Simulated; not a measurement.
A run. Input:

Input:
```yaml
crystal:
  lattice:
    - [0.0, 4.24, 4.295]
    - [2.48, 0.0, 4.295]
    - [2.48, 4.24, 0.0]
  atoms:
    - { symbol: Cu, position: [0.75, 0.75, 0.75] }
    - { symbol: Cu, position: [0.25, 0.25, 0.25] }
    - { symbol: Al, position: [0.166667, 0.166667, 0.833333] }
    - { symbol: Al, position: [0.833333, 0.833333, 0.166667] }
    - { symbol: Al, position: [0.333333, 0.666667, 0.333333] }
    - { symbol: Al, position: [0.666667, 0.333333, 0.666667] }
kpoints:
  mp_grid: { grid: [9, 9, 9] }
hamiltonian:
  xc: r2scan
  pseudopotentials: { paw: { folder: ./paw }, kind: paw }
scf:
  occupations: { method: gaussian, width: 0.1 }
relax:
  f_tol: 0.02
  max_steps: 150
  cell: {}
output: { eigenvalues: true }
```

Output (shortened):

```
Pseudopotential: Cu, paw, valence charge 19
Pseudopotential: Al, paw, valence charge 3
Functional definition: r2SCAN
Crystal: 6 atoms, lattice volume = 90.326 Å³
Basis set: ecut = 500 eV, 2261 PW (Γ), exchange–correlation on 180×160×144 points (64 copies of the dense FFT grid, shifted against one another)
Bands: 31, of which v1, the nominal top of the filled ones, is band 25 counted from 1 (24 counted from 0)
Symmetry: 8 space group operations
Space group: Fmmm (ITA 69), of the structure as read, at distance tolerance 4.5e-5 Å
k-points: 125 of 729
SCF 1 converged in 12 iterations: F = -15425.010151 eV  dr2 = 7.39e-10
relax step   1: F+E_penalty+E_count = -15425.01015097 eV  Δ(F+E_penalty+E_count) = +0.000e0 eV  max|allowed force component| = 3.062e-1 eV/Å  Δτ_max = 0.0000 Å  P = -4.054 GPa  Ω = 90.326 Å³  (12 SCF iters, dr2 threshold 1.00e-7 eV, accepted)
Crystal: 6 atoms, lattice volume = 86.138 Å³
Basis set: ecut = 500 eV, 2169 PW (Γ), exchange–correlation on 180×160×144 points (64 copies of the dense FFT grid, shifted against one another)
SCF 2 converged in 9 iterations: F = -15425.089766 eV  dr2 = 1.22e-8
relax step   2: F+E_penalty+E_count = -15425.08976588 eV  Δ(F+E_penalty+E_count) = -7.961e-2 eV  max|allowed force component| = 1.695e-1 eV/Å  Δτ_max = 0.0774 Å  P = +0.389 GPa  Ω = 86.138 Å³  energy of the carried Pulay correction = +6.045e-4 eV  (9 SCF …
Crystal: 6 atoms, lattice volume = 85.990 Å³
Basis set: ecut = 500 eV, 2161 PW (Γ), exchange–correlation on 180×160×144 points (64 copies of the dense FFT grid, shifted against one another)
SCF 3 converged in 7 iterations: F = -15425.119569 eV  dr2 = 1.36e-7
relax step   3: F+E_penalty+E_count = -15425.11956911 eV  Δ(F+E_penalty+E_count) = -2.980e-2 eV  max|allowed force component| = 5.646e-2 eV/Å  Δτ_max = 0.0162 Å  P = +0.587 GPa  Ω = 85.990 Å³  energy of the carried Pulay correction = +6.263e-4 eV  (7 SCF …
Crystal: 6 atoms, lattice volume = 86.092 Å³
SCF 4 converged in 6 iterations: F = -15425.121807 eV  dr2 = 8.59e-8
relax step   4: F+E_penalty+E_count = -15425.12180709 eV  Δ(F+E_penalty+E_count) = -2.238e-3 eV  max|allowed force component| = 2.772e-2 eV/Å  Δτ_max = 0.0078 Å  P = +0.440 GPa  Ω = 86.092 Å³  energy of the carried Pulay correction = +6.113e-4 eV  (6 SCF …
Crystal: 6 atoms, lattice volume = 86.347 Å³
SCF 5 converged in 6 iterations: F = -15425.122395 eV  dr2 = 1.18e-7
relax step   5: F+E_penalty+E_count = -15425.12239485 eV  Δ(F+E_penalty+E_count) = -5.878e-4 eV  max|allowed force component| = 2.283e-3 eV/Å  Δτ_max = 0.0020 Å  P = +0.083 GPa  Ω = 86.347 Å³  energy of the carried Pulay correction = +5.736e-4 eV  (6 SCF …
Crystal: 6 atoms, lattice volume = 86.410 Å³
SCF 6 converged in 6 iterations: F = -15425.122404 eV  dr2 = 9.50e-9
relax step   6: F+E_penalty+E_count = -15425.12240372 eV  Δ(F+E_penalty+E_count) = -8.870e-6 eV  max|allowed force component| = 1.476e-4 eV/Å  Δτ_max = 0.0002 Å  P = -0.002 GPa  Ω = 86.410 Å³  energy of the carried Pulay correction = +5.643e-4 eV  (6 SCF …
Crystal: 6 atoms, lattice volume = 86.410 Å³
Basis set: ecut = 500 eV, 2161 PW (Γ), exchange–correlation on 180×144×144 points (64 copies of the dense FFT grid, shifted against one another)
SCF 7 converged in 6 iterations: F = -15425.121961 eV  dr2 = 4.22e-11
relax step   7: F+E_penalty+E_count = -15425.12196136 eV  Δ(F+E_penalty+E_count) = +4.424e-4 eV  max|allowed force component| = 8.751e-5 eV/Å  Δτ_max = 0.0000 Å  P = -0.008 GPa  Ω = 86.410 Å³  stress off target by 1.34e-2 GPa  SCF on the basis re-selected at …
SCF converged after 6 iterations
Free energy (F): -15425.121961 eV
Harris-Foulkes:  -15425.121961 eV  (|F-HF|=4.55e-11)
Internal energy: -15425.111384 eV  (E = F + TS)
E sigma→0 (E₀):  -15425.116673 eV
Entropy (-TS):   -0.010578 eV (-1.763 meV/atom)
Fermi energy:    10.676060 eV
--- Per-component energies (eV) ---
  E_band       = -973.006181
  E_kinetic    = 617.118784
  E_local      = -13333.386556  (includes V_loc(G=0)·N_el)
  E_nonlocal   = 1817.346367
  E_hartree    = 5894.758617
  E_xc         = -268.526660
  E_vxc        = -314.540188  (∫ρ·V_xc dr)
  E_paw        = -5552.707250  (= ΣΔE_a)
  E_vpaw       = -1567.088550  (= ΣTr[D̂ρ^β])
  E_aug_tail   = 0.000804  (compensation charges beyond the density's cutoff)
  E_vtau       = 18.026060  (kinetic-family band-sum trace: ∫τ·v_τ [+ j·A + Jᵃ·Aᵃ] dr)
  E_ewald      = -4598.872843
  E_core_change = -0.842646  (= ΣΔE_core)
  E_smearing   = -0.010578  (= −TS)
  E_closure    = 0.000000  (closes the sum)
  Σ components = -15425.121961   (vs F -15425.121961, Δ=0.00e0)
--- Forces (eV/Å), atoms counted from 1 ---
  atom   1  Cu     0.00000000     0.00000000     0.00000000
  atom   2  Cu     0.00000000     0.00000000     0.00000000
  atom   3  Al     0.00000000     0.00000000     0.00008751
  atom   4  Al     0.00000000     0.00000000    -0.00008751
  atom   5  Al     0.00000000    -0.00007776     0.00000000
  atom   6  Al     0.00000000     0.00007776     0.00000000
  max |Σ_I F_I| component: 3.46e-18 eV/Å
--- Stress (GPa, compression-positive) ---
       -0.013369       0.000000       0.000000
        0.000000      -0.003855       0.000000
        0.000000       0.000000      -0.005291
  P = ⅓ Tr σ = -0.0075 GPa (-0.075 kbar)
--- Band table (eV; the first three rows and the last of 125) ---
  k-point 0: bands = ["-107.0607", "-107.0478", "-62.8864", "-62.8806", "-62.8806", "-62.8688", "-62.8688", "-62.7631", "-1.0057", "4.9446", "5.1787", "5.1787", "5.1927", "6.1730", "6.3305", "6.6889", "7.0032", "7.2973", "7.2973", "7.3359", "7.3361", …
  k-point 1: bands = ["-107.0603", "-107.0482", "-62.8826", "-62.8802", "-62.8802", "-62.8692", "-62.8692", "-62.7668", "-0.8649", "4.9249", "5.1420", "5.1672", "5.2203", "6.1444", "6.2496", "6.6567", "6.8561", "6.8724", "6.9420", "7.4532", "7.6154", …
  k-point 2: bands = ["-107.0592", "-107.0493", "-62.8792", "-62.8792", "-62.8720", "-62.8702", "-62.8702", "-62.7775", "-0.4443", "4.8056", "4.8851", "5.1310", "5.2826", "6.0345", "6.0435", "6.3638", "6.5371", "6.5646", "6.6213", "7.2956", "7.3905", …
  k-point 124: bands = ["-107.0603", "-107.0482", "-62.8827", "-62.8803", "-62.8802", "-62.8692", "-62.8692", "-62.7668", "1.1695", "1.3557", "4.8495", "5.3635", "5.5628", "5.6381", "5.8007", "6.1791", "6.5555", "6.6280", "7.1612", "7.2354", "7.2769", …
--- Relaxed structure (6 steps of the walk, 6 accepted, 1 SCFs on fresh bases) ---
  F+E_penalty+E_count = -15425.12196136 eV   max|allowed force component| = 8.751e-5 eV/Å   (the final SCF, on the basis selected at the relaxed cell)
  cell:  # Å, volume = 86.4100 Å³
    - [0.0, 4.25299322497902, 4.253040699507152]
    - [2.388578861221313, 0.0, 4.253040699507152]
    - [2.388578861221313, 4.25299322497902, 0.0]
  atoms:
    - { symbol: Cu, position: [0.7500000000000001, 0.7499999999999999, 0.75] }
    - { symbol: Cu, position: [0.25, 0.25, 0.25] }
    - { symbol: Al, position: [0.15877100658896232, 0.1587710065889622, 0.8412289934110377] }
    - { symbol: Al, position: [0.841228993411038, 0.841228993411038, 0.15877100658896204] }
    - { symbol: Al, position: [0.3412276248010079, 0.6587723751989921, 0.3412276248010079] }
    - { symbol: Al, position: [0.6587723751989921, 0.3412276248010079, 0.6587723751989922] }
```

Cost: roughly 9 core-minutes on shared cores.

The r²SCAN relaxation held the starting cell's Fmmm symmetry and ended, within a small tolerance, in the higher space group I4/mcm. No spin polarisation was allowed.

Potentials: the earlier of the program's two PAW sets. The files were generated under PBE; for other functionals the program regenerates the frozen cores, and for LDA and PBEsol the local potential too.

The program is a plane-wave DFT code.
